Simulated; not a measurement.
LiNbO$_{3}$:
```xyz
10
Lattice="2.5671 1.4821 4.6089 -2.5671 1.4821 4.6089 0.0000 -2.9642 4.6089" Properties=species:S:1:pos:R:3 pbc="T T T"
Li     0.0000     0.0000     9.7719
Li     0.0000     0.0000     2.8586
Nb     0.0000     0.0000    13.6758
Nb     0.0000     0.0000     6.7624
O      1.5643    -0.1596     8.1798
O     -0.6439     1.4346     8.1798
O     -0.9204    -1.2749     8.1798
O      1.0028     1.3225     5.8754
O      0.6439    -1.5297     5.8754
O     -1.6467     0.2072     5.8754
```

Relaxed with PBEsol. Special points in fractions of this cell's reciprocal vectors: Γ (0.000, 0.000, 0.000); T (0.500, 0.500, 0.500); H2 (0.764, 0.236, 0.500); H0 (0.500, -0.236, 0.236); L (0.500, 0.000, 0.000); S0 (0.368, -0.368, 0.000); S2 (0.632, 0.000, 0.368); F (0.500, 0.000, 0.500).

List the band energies nearest the valence-band maximum at these points for the unnamed program at the PBEsol with spin–orbit coupling level (PAW).

In eV from the valence-band maximum; about four levels below and three above (degenerate sets whole), none deeper than 8.9 eV; points with the same levels are listed once.

| k | below | above |
|---|---|---|
| Γ | -0.03 -0.03 -0.02 -0.02 | 3.50 3.50 3.53 3.53 |
| T | -0.32 -0.32 -0.31 -0.31 | 4.61 4.61 4.61 4.61 |
| H2 | -0.29 -0.29 -0.27 -0.27 | 3.83 3.83 3.90 3.90 |
| L | -0.23 -0.23 -0.22 -0.22 | 3.86 3.86 3.89 3.89 |
| S0 | -0.42 -0.40 -0.12 -0.12 | 3.48 3.54 4.03 |
| F | -0.47 -0.47 -0.22 -0.22 | 3.60 3.60 4.10 4.10 |

Space group R3c. The PBEsol relaxation kept the symmetry of its start. The run is not spin-polarised.

Potentials: the earlier of the program's two PAW sets. The files were generated under PBE; for other functionals the program regenerates the frozen cores, and for LDA and PBEsol the local potential too.
